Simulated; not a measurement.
The cell whose phonons are given is a generated cell of Bi2Se3: the first start was made by placing the elements on the sites of a structure type, and the end was not matched to a known phase here, so it may be hypothetical. Known forms of Bi2Se3 include space group No. 166.

Phonons of a relaxed structure of Bi2Se3 by density-functional perturbation theory (low response-accuracy setting, no LO–TO term) at Γ and zone-boundary points with q components 0 or ½ of the primitive reciprocal vectors. Calculation: PBE (plane waves to 420 eV, PAW, scalar-relativistic). Γ-centred k-mesh 6×6×6, Fermi–Dirac smearing 0.05 eV. The values are rounded to 5 cm⁻¹; in metals and narrow-gap cells they move by 10 % and more with mesh and smearing.

```
Bi2Se3
1.0
    3.70256     2.13768     3.89760
   -3.70256     2.13768     3.89760
    0.00000    -4.27535     3.89760
Se Bi
3 2
Direct
  0.24977   0.83663   0.46347
  0.46347   0.24977   0.83663
  0.83663   0.46347   0.24977
  0.30944   0.30944   0.30944
  0.65512   0.65512   0.65512
```

Space group R3 (No. 146).

### Question
Are there soft modes? Where, and how strong?

### Answer
No instability shows at these points (nothing beyond 15i cm⁻¹, the threshold used here). Other wavevectors were not sampled, so this does not prove stability.

### Question
Give the phonon wavenumbers.

### Answer
| q | wavenumbers (cm⁻¹; i marks imaginary) |
|---|---|
| Γ | 0 (×3), 45 (×2), 50, 60, 70 (×2), 130 (×2), 140, 160 (×2), 175 |
| L (½, 0, 0) | 15, 25, 40, 45, 50, 55, 60, 65, 75, 130, 135, 155, 170, 175, 185 |
| F (½, ½, 0) | 15, 30, 40, 45, 50, 60, 65, 70, 80, 135, 155, 160, 165, 180, 185 |
| T (½, ½, ½) | 15 (×2), 35, 55, 65 (×2), 70 (×2), 80, 155 (×2), 160 (×2), 185, 190 |

No spin polarisation in the result.
